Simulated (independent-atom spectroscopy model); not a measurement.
X-ray reflectivity of In / BaTiO₃ / Fe / GaAs

Model calculation of the specular X-ray reflectivity by Parratt recursion with Névot-Croce roughness and Henke factors; no beam divergence or background; θ is the grazing angle of incidence, not 2θ. Photon energy 6930.3 eV; layers from the top.

```
 layer  density (g/cm³)  thickness (nm)  roughness of its top (nm)
    In             7.03            13.5                       0.77
BaTiO₃             5.13            6.16                       0.52
    Fe             7.86            8.16                       0.47
  GaAs             5.32       substrate                       0.64
```

(θ (°), log₁₀ R): (0.090, -0.03), (0.130, -0.04), (0.170, -0.05), (0.210, -0.07), (0.250, -0.09), (0.290, -0.12), (0.330, -0.16), (0.370, -0.25), (0.410, -0.51), (0.450, -0.57), (0.490, -0.82), (0.530, -1.76), (0.570, -1.84), (0.610, -1.48), (0.650, -1.66), (0.690, -2.00), (0.730, -2.14), (0.770, -2.31), (0.810, -2.68), (0.850, -2.73), (0.890, -2.59), (0.930, -2.75), (0.970, -3.27), (1.010, -3.14), (1.050, -2.76), (1.090, -2.72), (1.130, -2.98), (1.170, -3.70), (1.210, -4.76), (1.250, -3.73), (1.290, -3.55), (1.330, -3.55), (1.370, -3.55), (1.410, -3.61), (1.450, -3.88), (1.490, -4.67), (1.530, -5.04), (1.570, -4.21), (1.610, -4.10), (1.650, -4.39), (1.690, -5.31), (1.730, -4.95), (1.770, -4.43), (1.810, -4.36), (1.850, -4.56), (1.890, -5.01), (1.930, -5.85), (1.970, -7.28), (2.010, -5.66), (2.050, -5.10)

The reflectivity stays below one half from 0.41° on. Away from its ends the grid shows 7 minima deeper than 0.02 in log₁₀ R, and log₁₀ R is -5.1 at 2.05°.
